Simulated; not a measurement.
In$_{2}$Au (fluorite or antifluorite type), relaxed with r²SCAN (plane waves, PAW): a = 6.569 Å, b = 6.569 Å, c = 6.569 Å, α = 90.00°, β = 90.00°, γ = 90.00°.

- ΔH_f (eV/atom) = -0.31

### Question
The same phase is relaxed and computed with PBEsol in the same code. What are the cell and these values now?

### Answer
a = b = c = 6.5358 Å, α = β = γ = 90.00°.

- ΔH_f (eV/atom): -0.25

Standing as an ambient phase not checked: In2Au, fluorite or antifluorite type. All cells were relaxed under the symmetry of their starts (and spin orders); stability against distortions was not tested throughout. Scalar-relativistic: spin–orbit coupling is off unless named, which matters more the heavier the elements.

Potentials: the later of the program's two PAW sets.

The program is a plane-wave DFT code.

Formation energies count from the lowest solids of the elements computed at the same level, not from gases.
